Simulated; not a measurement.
## How far is this Pt2W from the hull?

All numbers below come from an electronic-structure code, DFT PBE, scalar-relativistic, plane waves, PAW. Settings: cutoff 420 eV, Γ-centred meshes spaced at most about 0.3 Å⁻¹, and about 0.25 Å⁻¹ or finer for metals (2π included), Gaussian smearing. No spin polarisation.

The zero of energy is the elements' standard structures at the same level; no fitted shifts are applied.

All energies are static (0 K, no zero-point motion). These runs have no spin–orbit coupling, which can matter for Pt and W.

The competitors are the elements and 2 reference phases of this chemical system (from databases or known types: Pt2W, PtW), relaxed at the same level; other known phases may be missing.

The candidate was reached from: close-packed layers stacked ABC.

```cif
data_structure
_symmetry_space_group_name_H-M 'P-3m1'
_symmetry_Int_Tables_number 164
_cell_length_a 2.8160
_cell_length_b 2.8160
_cell_length_c 6.8681
_cell_angle_alpha 90.000
_cell_angle_beta 90.000
_cell_angle_gamma 120.000
_cell_volume 47.17
loop_
_atom_site_label
_atom_site_type_symbol
_atom_site_symmetry_multiplicity
_atom_site_Wyckoff_symbol
_atom_site_fract_x
_atom_site_fract_y
_atom_site_fract_z
_atom_site_occupancy
Pt1 Pt 2 d 0.66667 0.33333 0.67582 1
W1 W 1 a 0.00000 0.00000 0.00000 1
```

Q: Where does it stand against these competitors?

A: Not the lowest form: another structure of the same formula lies lower. Its formation energy is -0.133 eV/atom. The lowest competing phase at this composition is this:

```tsv
phase	space group	source	share of atoms	ΔE_f (eV/atom)
Pt2W	Immm (No. 71)	Materials Project	1.0000	-0.343
```

The candidate lies 0.21 eV/atom above this phase. The candidate matches no cell in the subsets of the Crystallography Open Database and the Materials Project at hand. A phase this far over the hull is unlikely to be made.
